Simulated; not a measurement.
ZnS (zinc blende, space group No. 216) at seven volumes, DFT-PBEsol with PAW potentials, scaled uniformly. One row is withheld.

| V (Å³/atom) | P (GPa) | gap on the k-mesh (eV) |
|---|---|---|
| 17.481 | 9.20 | 2.50 |
| 18.057 | 5.62 | 2.35 |
| 18.634 | ? | ? |
| 19.210 | 0.01 | 2.08 |
| 19.786 | -2.17 | 1.96 |
| 20.363 | -4.03 | 1.84 |
| 20.939 | -5.60 | 1.72 |

### Question
Fit the shown pressures and predict the withheld one.

### Answer
Third-order Birch–Murnaghan: P = (3/2)B₀(x^(7/2) − x^(5/2))[1 + (3/4)(B′ − 4)(x − 1)] with x = (V₀/V)^(2/3). Least squares on the six rows gives V₀ = 19.213 Å³/atom, B₀ = 78.84 GPa, B′ = 4.46. At V = 18.634, x = 1.0206 and P = 2.58 GPa. The run itself gave 2.59 GPa.

### Question
Do the same for the gap.

### Answer
A parabola in y = ln(V/V₀) gives E_g = 2.08 + (-4.3)y + (1)y² eV; at y = -0.0306 that is 2.21 eV. The run gave 2.21 eV.

Space group F-43m (zinc blende). Symmetry was held in the PBEsol relaxation.

Potentials: the earlier of the program's two PAW sets. The files were generated under PBE; for other functionals the program regenerates the frozen cores, and for LDA and PBEsol the local potential too.
